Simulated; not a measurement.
# Y₂Al₃Si₂: a first pass over candidate cells

All numbers below come from DFT PBE, scalar-relativistic, plane waves, PAW. The screen uses 420 eV, coarse Γ-centred meshes (up to 0.6 Å⁻¹ on the start cell), Gaussian smearing of 0.2 eV, tolerances of 0.08 eV/Å and 0.8 GPa and 16 steps at most, with the symmetry of each start kept. No spin polarisation. Energies are free energies per atom, good to about 0.1 eV/atom between metallic cells, end volumes are rough, and groups of ends are read at 0.1 Å.

The candidates are structure types from databases with the species swapped, elements ordered on the sites of database types, cells proposed by chemical analogy and random cells on Wyckoff sites, with guessed sizes.

| # | made from | sites | V start (Å³/atom) |
| --- | --- | --- | --- |
| 1 | proposed by analogy (P4/mmm) | Y 2g; Al 2e, 1c; Si 2h | 17.1 |
| 2 | random sites (P-4m2) | Y 2g; Al 2f, 1d; Si 1a, 1c | 17.6 |
| 3 | random sites (P6/mmm) | Y 2d; Al 3f; Si 1a, 1b | 20.2 |
| 4 | random sites (P4mm) | Y 2c; Al 1b, 2c; Si 2c | 18.5 |
| 5 | random sites (Fmmm) | Y 8f; Al 8d, 4a; Si 8g | 17.7 |
| 6 | proposed by analogy (Immm) | Y 4i; Al 4j, 2b; Si 4i | 17.0 |
| 7 | random sites (P4/mmm) | Y 1c, 1b; Al 2e, 1d; Si 2g | 18.1 |
| 8 | Ni3Sn2S2 cell (R-3m) | Y 6c; Al 9e; Si 3b, 3a | 15.1 |
| 9 | random sites (P-3m1) | Y 1a, 1b; Al 3e; Si 2d | 20.0 |
| 10 | random sites (P-62m) | Y 2d; Al 3g; Si 2e | 18.7 |
| 11 | ordering on the Al3Ni5 type (Amm2) | Y 2a, 2b; Al 2a, 4e; Si 4d | 17.8 |
| 12 | ordering on the Ag type (C2/m) | Y 4i; Al 2a, 4i; Si 4i | 17.8 |
| 13 | random sites (P-3m1) | Y 2d; Al 2c, 1b; Si 2d | 17.5 |
| 14 | proposed by analogy (Immm) | Y 4i; Al 4i, 2b; Si 4j | 17.0 |
| 15 | random sites (P4/mmm) | Y 1b, 1a; Al 2g, 1c; Si 2e | 18.2 |
| 16 | ordering on the Cr type (R-3m) | Y 6c; Al 3a, 6c; Si 6c | 17.8 |
| 17 | ordering on the Ga type (P1) | Y 1a, 1a; Al 1a, 1a, 1a; Si 1a, 1a | 17.8 |
| 18 | ordering on the Ag type (P3m1) | Y 1b, 1c; Al 1b, 1c, 1c; Si 1b, 1c | 17.8 |
| 19 | ordering on the Li3Mg5 type (C2/m) | Y 2c, 2d; Al 4e, 2a; Si 4f | 17.8 |
| 20 | random sites (P-62m) | Y 2c; Al 3g; Si 2d | 21.8 |
| 21 | Bi2Sb2Te3 cell (R-3m) | Y 6c; Al 6c, 3a; Si 6c | 18.5 |
| 22 | Ni3Sn2S2 cell (R-3m) | Y 3b, 3a; Al 9e; Si 6c | 15.1 |
| 23 | random sites (P6mm) | Y 2b; Al 2b, 1a; Si 2b | 21.6 |
| 24 | proposed by analogy (C2/m) | Y 4i; Al 4i, 2a; Si 4i | 18.0 |
| 25 | ordering on the CeAg3 type (Amm2) | Y 4d; Al 4e, 2b; Si 2a, 2b | 17.8 |

Question: Rank the ends, and say which starts fall together.

Answer: The lowest end has space group P4/mmm (No. 123) and 19.6 Å³/atom; only candidate 1 reaches it. The lowest start before relaxing, candidate 1, is that one. 1 other end lies within 0.1 eV/atom of it, so the top isn't resolved yet.

```
 #  E start (eV/atom)  E end (eV/atom)  end group  V end (Å³/atom)       finished  same end as
 1               0.12             0.00     P4/mmm             19.6            yes            -
11               0.72             0.07       Amm2             20.4  stopped early            -
25               1.06             0.14       Amm2             20.9            yes            -
17               1.00             0.14         P1             20.0  stopped early            -
24               0.37             0.15       C2/m             20.3            yes            -
12               0.57             0.15       C2/m             19.8  stopped early            -
 6               1.48             0.18       Immm             21.6            yes            -
22               1.27             0.28       R-3m             20.9            yes            -
14               1.34             0.32       Immm             21.8            yes            -
19               0.63             0.34       C2/m             21.9            yes            -
13               1.18             0.36      P-3m1             20.9            yes            -
 8               2.56             0.38       R-3m             19.8            yes            -
 3               0.93             0.46     P6/mmm             20.5            yes            -
21               1.43             0.50       R-3m             22.4            yes            -
16               0.74             0.52       R-3m             20.3            yes            -
18               1.05             0.58       P3m1             21.3            yes            -
20               2.13             0.74      P-62m             27.1            yes            -
 9               3.67             0.78      P-3m1             20.7  stopped early            -
 4               3.06             0.88       P4mm             25.3            yes            -
23               3.22             0.97       P6mm             26.1            yes            -
 5               3.49             0.98       Fmmm             27.0            yes            -
 2               3.35             1.02      P-4m2             28.9            yes            -
 7               2.89             1.24     P4/mmm             30.1            yes            -
10              11.76             1.26      P-62m             41.2            yes            -
15               5.68             1.84     P4/mmm             42.4            yes            -
```

Energies count from the lowest end; groups are read at 0.1 Å. Cells stopped early, at the step cap or the time limit, are upper bounds. Ends are matched loosely, so a merged end can be a slightly distorted copy, and ends listed apart can be strained forms of one structure.

The runs shown took about 21 CPU minutes on Intel(R) Xeon(R) Processor @ 2.70GHz, a shared host. Some structure types and database cells were kept out of the candidates from the start, so a known form may be missing.
